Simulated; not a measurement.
Lu(SiRu)₂, in the lowest of the structures calculated here: I4/mmm (No. 139), tI10; a = 4.112 Å, b = 4.112 Å, c = 9.399 Å, α = 90.00°, β = 90.00°, γ = 90.00°; Lu 2a (0.000, 0.000, 0.000); Si 4e (0.000, 0.000, 0.371); Ru 4d (0.000, 0.500, 0.250). The numbers are results of PBEsol (plane waves to 420 eV, PAW, scalar-relativistic), not measurements. Element references, the lowest calculated here: Ru (P6₃/mmc), Si (Fd-3m), Lu (P6₃/mmc, non-magnetic).

Total energies (eV/atom, σ → 0; comparable only within this code, potentials and settings):

| phase | E (eV/atom) |
|---|---|
| Lu(SiRu)2 (I4/mmm) | -5498.381 |
| Ru (P6₃/mmc) | -5816.504 |
| Si (Fd-3m) | -621.492 |
| Lu (P6₃/mmc) | -14611.484 |

### Question
What is the formation energy of this I4/mmm form of Lu(SiRu)2 from the elements?

### Answer
E_f = -5498.381 − [1 × (-14611.484) + 2 × (-621.492) + 2 × (-5816.504)] / 5 = -0.89 eV/atom (-4.4 eV per formula unit).

Static energies, no anion corrections, no zero-point energy. Values are rounded to 0.01 eV/atom. The compounds carry no spin polarisation.
